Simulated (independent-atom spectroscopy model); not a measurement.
Calculated by the mixture rule from the Elam, Ravel and Sieber tables (narrow beam).

Problem. What fraction of a narrow beam of 5 keV photons passes 0.0025 mm of ThSi₂Cu₂ (density 8.35 g/cm³)?

Solution. The formula mass is 415.3 g/mol (xraylib weights).

```
element  atoms  mass fraction  μ/ρ (cm²/g)  product
     Th      1         0.5587        887.7    495.9
     Si      2         0.1353        245.1    33.16
     Cu      2         0.3060        189.9    58.12
```

The sum is μ/ρ = 587.2 cm²/g, so μ = 4903 cm⁻¹ and the transmission is exp(−μt) = 0.294.
